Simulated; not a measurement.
TePb:
```
TePb
1.0
    0.00000     3.28429     3.28429
    3.28429     0.00000     3.28429
    3.28429     3.28429     0.00000
Te Pb
1 1
Direct
  0.00000   0.00000   0.00000
  0.50000   0.50000   0.50000
```

This is the PBE-relaxed structure.

All from PBE in a plane-wave PAW code, unless another level is named. Give the formation energy from the elements (no fitted shifts).

-39 kJ/mol of atoms.

What about the band gap?

0.83 eV (direct).

Give the valence-band maximum.

at L.

Space group Fm-3m (rock salt). The cell was relaxed with PBE under the symmetry of its start. The references are the lowest solids computed at this level, not always the standard phases. Spin–orbit coupling is left out wherever it is not named.

Potentials: the later of the program's two PAW sets.
